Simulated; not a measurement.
SiO₂:
```xyz
6
Lattice="4.1550 0.0000 0.0000 0.0000 4.1550 0.0000 0.0000 0.0000 2.6614" Properties=species:S:1:pos:R:3 pbc="T T T"
Si     0.0000     0.0000     0.0000
Si     2.0775     2.0775     1.3307
O      1.2697     1.2697     0.0000
O      3.3472     0.8078     1.3307
O      0.8078     3.3472     1.3307
O      2.8853     2.8853     0.0000
```

This is the LDA-relaxed structure.

Task: All from DFT-LDA with PAW potentials, unless another level is named. Estimate the Born charges (a third of the trace).

Result: Si +3.89, O -1.95 e.

Task: What about the static dielectric constant ε0 (ions relaxed, cell fixed)?

Result: 11.1 (xx = yy), 9.03 (zz).

Task: What about the electronic dielectric constant ε∞ (DFPT)?

Result: 3.38 (xx = yy), 3.55 (zz).

Space group P4_2/mnm (rutile). This is a known high-pressure phase of the composition, computed here at zero pressure and temperature. The cell was relaxed with LDA under the symmetry of its start; phonons on a q-mesh show no instability.

Potentials: the later of the program's two PAW sets.
